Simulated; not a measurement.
# Settings compared: LuNi₂N₄

input.yaml:

```yaml
crystal:
  lattice:
    - [3.485607, 0.0, 0.0]
    - [-1.742803, 3.018627, 0.0]
    - [0.0, -2.012415, 8.536901]
  atoms:
    - { symbol: Lu, position: [0.0, 0.0, 0.0] }
    - { symbol: Ni, position: [0.21518, 0.43036, 0.64554] }
    - { symbol: Ni, position: [0.78482, 0.56964, 0.35446] }
    - { symbol: "N", position: [0.1281, 0.2562, 0.3843] }
    - { symbol: "N", position: [0.8719, 0.7438, 0.6157] }
    - { symbol: "N", position: [0.2926, 0.5852, 0.8778] }
    - { symbol: "N", position: [0.7074, 0.4148, 0.1222] }
  symmetry: { tolerance: 0.0003 }
kpoints:
  mp_grid: { grid: [6, 6, 6], shift: [0, 0, 0] }
magnetization:
  spin_polarized: false
scf:
  occupations: { method: fermi_dirac }
hamiltonian:
  pseudopotentials: { kind: paw }
  xc: pbe
basis:
  ecutwfc: 420
output:
  forces: true
  stress: true
  eigenvalues: true
relax:
  max_steps: 40
  cell: {}
```

The command:

```bash
dft run input.yaml --threads 1 --pin off --max-ram 2560MiB --backend cpu --events-out ev --progress --plain --runs-dir out
```

Origin of the cell: a known structure type with other elements, at an estimated volume, so it need not be a known compound.

The smearing width isn't typed, so it takes its default of 0.1 eV.

Output of this run (shortened):

```
Warning: crystal.lattice misses the space group found at crystal.symmetry.tolerance 3.0e-4 in a digit that the deck types, which is why this is a warning: making the lattice exact moves one o […]
Pseudopotentials: kind: paw
Pseudopotential: Lu, paw, valence charge 25, recommended cutoff 420 eV (normal), Lu.paw
Pseudopotential: Ni, paw, valence charge 18, recommended cutoff 420 eV (normal), Ni.paw
Pseudopotential: N, paw, valence charge 5, recommended cutoff 420 eV (normal), N.paw
Functional definition: PBE
  exchange = pbe_x(kappa = kappa, mu = beta*pi^2/3)
  correlation = pbe_c(beta = beta)
Crystal: 7 atoms, lattice volume = 89.823 Å³
Basis set: ecut = 420 eV, 1739 PW (Γ), exchange–correlation on 48×48×120 points (8 copies of the dense FFT grid, shifted against one another)
Bands: 49, of which v1, the nominal top of the filled ones, is band 41 counted from 1 (40 counted from 0)
Symmetry: 12 space group operations
[… 8 lines left out …]
Initial density: superposition of atomic densities (neutral atoms: chi_scale 0, normalization atom), corrected by the library's trained network
Functional: x = pbe(κ = 0.804, μ = 0.219515), c = pbe(β = 0.066725)
SCF iter   1: F=—  HF=-27944.854600 eV  Δρ=1.48e-2  dr2=2.41e-1
SCF iter   2: F=—  HF=-27944.849530 eV  Δρ=6.59e-3  dr2=1.88e-2
SCF iter   3: F=—  HF=-27944.839635 eV  Δρ=3.23e-3  dr2=2.29e-2
SCF iter   4: F=—  HF=-27944.839475 eV  Δρ=4.26e-3  dr2=1.89e-2
SCF iter   5: F=—  HF=-27944.838612 eV  Δρ=1.28e-3  dr2=1.53e-3
SCF iter   6: F=—  HF=-27944.838453 eV  Δρ=2.71e-4  dr2=3.17e-5
SCF iter   7: F=—  HF=-27944.838508 eV  Δρ=9.08e-5  dr2=6.45e-6
SCF iter   8: F=—  HF=-27944.838509 eV  Δρ=7.78e-5  dr2=3.80e-6
SCF iter   9: F=—  HF=-27944.838508 eV  Δρ=1.69e-5  dr2=1.48e-7
SCF iter  10: F=-27944.838508 eV  HF=-27944.838508 eV  Δρ=6.34e-6  dr2=3.21e-8
relax step   1: F+E_penalty+E_count = -27944.838508 eV  Δ(F+E_penalty+E_count) = +0.000e0 eV  max|allowed force component| = 1.924e0 eV/Å  Δτ_max = 0.0000 Å  P = -16.089 GPa  Ω = 89.823 Å³  ( […]
relax step   2: F+E_penalty+E_count = -27945.646883 eV  Δ(F+E_penalty+E_count) = -8.084e-1 eV  max|allowed force component| = 1.288e0 eV/Å  Δτ_max = 0.0965 Å  P = -8.299 GPa  Ω = 83.507 Å³  e […]
relax step   3: F+E_penalty+E_count = -27945.850246 eV  Δ(F+E_penalty+E_count) = -2.034e-1 eV  max|allowed force component| = 8.982e-1 eV/Å  Δτ_max = 0.1302 Å  P = +9.661 GPa  Ω = 76.510 Å³ […]
relax step   4: F+E_penalty+E_count = -27945.978686 eV  Δ(F+E_penalty+E_count) = -1.284e-1 eV  max|allowed force component| = 1.624e-1 eV/Å  Δτ_max = 0.0539 Å  P = -0.340 GPa  Ω = 80.029 Å³ […]
relax step   5: F+E_penalty+E_count = -27945.986161 eV  Δ(F+E_penalty+E_count) = -7.475e-3 eV  max|allowed force component| = 1.087e-1 eV/Å  Δτ_max = 0.0225 Å  P = -0.151 GPa  Ω = 79.949 Å³ […]
relax step   6: F+E_penalty+E_count = -27945.987654 eV  Δ(F+E_penalty+E_count) = -1.493e-3 eV  max|allowed force component| = 1.125e-2 eV/Å  Δτ_max = 0.0108 Å  P = -0.001 GPa  Ω = 79.986 Å³ […]
relax step   7: F+E_penalty+E_count = -27945.987708 eV  Δ(F+E_penalty+E_count) = -5.466e-5 eV  max|allowed force component| = 7.411e-4 eV/Å  Δτ_max = 0.0008 Å  P = -0.003 GPa  Ω = 79.975 Å³ […]
relax step   8: F+E_penalty+E_count = -27945.969474 eV  Δ(F+E_penalty+E_count) = +1.823e-2 eV  max|allowed force component| = 1.303e-3 eV/Å  Δτ_max = 0.0000 Å  P = -0.328 GPa  Ω = 79.975 Å³  stress off target by 3.35e-1 GPa […]
relax step   9: F+E_penalty+E_count = -27945.970162 eV  Δ(F+E_penalty+E_count) = -6.883e-4 eV  max|allowed force component| = 2.277e-3 eV/Å  Δτ_max = 0.0006 Å  P = +0.001 GPa  Ω = 79.813 Å³ […]
relax step  10: F+E_penalty+E_count = -27945.969709 eV  Δ(F+E_penalty+E_count) = +4.527e-4 eV  max|allowed force component| = 2.358e-3 eV/Å  Δτ_max = 0.0000 Å  P = -0.004 GPa  Ω = 79.813 Å³  stress off target by 1.05e-2 GPa […]
SCF 10 converged in 6 iterations: F = -27945.969709 eV  dr2 = 3.19e-11
basis re-selected at this cell: Δ(F+E_penalty+E_count) = +4.527e-4 eV, ΔP = -0.005 GPa vs the last step (what re-selecting the basis moved, of the pressure what is left beyond the Pulay corre […]
SCF converged after 6 iterations
Free energy (F): -27945.969709 eV
Harris-Foulkes:  -27945.969709 eV  (|F-HF|=1.82e-11)
Internal energy: -27945.746914 eV  (E = F + TS)
E sigma→0 (E₀):  -27945.858312 eV
Entropy (-TS):   -0.222795 eV (-31.828 meV/atom)
Fermi energy:    11.944474 eV
--- Per-component energies (eV) ---
  E_band       = -730.578983
  E_kinetic    = 1490.003298
  E_local      = -15827.094891  (includes V_loc(G=0)·N_el)
  E_nonlocal   = 2012.608553
  E_hartree    = 6557.573133
  E_xc         = -626.786909
  E_vxc        = -780.612808  (∫ρ·V_xc dr)
  E_paw        = -11122.980145  (= ΣΔE_a)
  E_vpaw       = -740.631062  (= ΣTr[D̂ρ^β])
  E_aug_tail   = 0.001438  (compensation charges beyond the density's cutoff)
  E_ewald      = -10429.071392
  E_smearing   = -0.222795  (= −TS)
  Σ components = -27945.969709   (vs F -27945.969709, Δ=0.00e0)
--- Forces (eV/Å), atoms counted from 1 ---
  atom   1  Lu    -0.000000    -0.000000     0.000000
  atom   2  Ni     0.000000     0.000000     0.002358
  atom   3  Ni    -0.000000    -0.000000    -0.002358
  atom   4  N     -0.000000    -0.000000    -0.000132
  atom   5  N      0.000000     0.000000     0.000132
  atom   6  N     -0.000000    -0.000000    -0.002217
  atom   7  N      0.000000     0.000000     0.002217
  max |Σ_I F_I| component: 1.39e-17 eV/Å
--- Stress (GPa, compression-positive) ---
       -0.000367      -0.000000      -0.000000
        0.000000      -0.000367      -0.000000
       -0.000000      -0.000000      -0.010513
  P = ⅓ Tr σ = -0.0037 GPa (-0.037 kbar)
--- Relaxed structure (8 steps of the walk, 8 accepted, 2 SCFs on fresh bases) ---
  F+E_penalty+E_count = -27945.969709 eV   max|allowed force component| = 2.358e-3 eV/Å   (the final SCF, on the basis selected at the relaxed cell)
  cell:  # Å, volume = 79.8133 Å³
    - [3.351925, -2.776e-7, -6.543e-8]
    - [-1.675962, 2.902852, -4.773e-7]
    - [-1.327e-10, -1.935233, 8.202684]
  atoms:
    - { symbol: Lu, position: [0.0, -1.548e-19, -2.322e-19] }
    - { symbol: Ni, position: [0.213018, 0.426036, 0.639053] }
    - { symbol: Ni, position: [0.786982, 0.573964, 0.360947] }
    - { symbol: N, position: [0.134028, 0.268056, 0.402084] }
    - { symbol: N, position: [0.865972, 0.731944, 0.597916] }
    - { symbol: N, position: [0.285600, 0.571199, 0.856799] }
    - { symbol: N, position: [0.714400, 0.428801, 0.143201] }
```

The same input was run again with these changes:

1. `scf.eigensolver.kind` default → davidson; `basis.precision` default → f64
2. `scf.algorithm` default → direct_min
3. `basis.ecutwfc` 420 → "250 eV"; `kpoints.mp_grid.shift` [0, 0, 0] → [0.5, 0.5, 0.5]
4. `scf.max_iter` default → 1

```
 run                       end  SCF iterations  volume (Å³/atom)  max force component (eV/Å)  moment (μB)  ΔE(σ→0) (meV/atom)
base                 converged              84             11.40                       0.002            –                   0
   1                 converged              91             11.40                       0.002            –                0.00
   2                 converged              62             11.40                       0.002            –                0.00
   3  relaxation steps ran out             329                 –                           –            –                   –
   4         SCF not converged               1                 –                           –            –                   –
```

Energies are compared only where functional, datasets, charge and starting cell are the same.

Caveats of the base run: no spin polarisation, so a magnetic state may lie lower; no spin-orbit coupling, though heavy elements are present; the k mesh is coarse if the cell is a metal; the relaxation held the start's symmetry, so the end may be a saddle point.

The base run ran for 3.4 min on 1 thread of Arm Neoverse N1, on a shared host, peak memory 0.46 GiB, from the program's own first density.
